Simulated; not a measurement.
A starting guess for CuCl:

```
CELL_PARAMETERS angstrom
      0.00000     2.71010     2.71010
      2.71010     0.00000     2.71010
      2.71010     2.71010     0.00000
ATOMIC_POSITIONS crystal
  Cu 0.00000 0.00000 0.00000
  Cl 0.75000 0.75000 0.75000
```

**Question.** What pressure does plane-wave PAW PBEsol find here?

**Answer.** -3.8 GPa.

**Question.** Cell and atoms are relaxed under the start's symmetry. What changes?

**Answer.** The volume shrinks by 7.0 % and the energy changes by -18 meV/atom; space group F-43m. Structure at the end of this first relaxation, on an 8×8×8 k-mesh:
```
CELL_PARAMETERS angstrom
      0.00000     2.64545     2.64545
      2.64545     0.00000     2.64545
      2.64545     2.64545     0.00000
ATOMIC_POSITIONS crystal
  Cu 0.00000 0.00000 0.00000
  Cl 0.75000 0.75000 0.75000
```

The PBEsol relaxation kept the symmetry of its start. The run is not spin-polarised.

Potentials: the later of the program's two PAW sets.
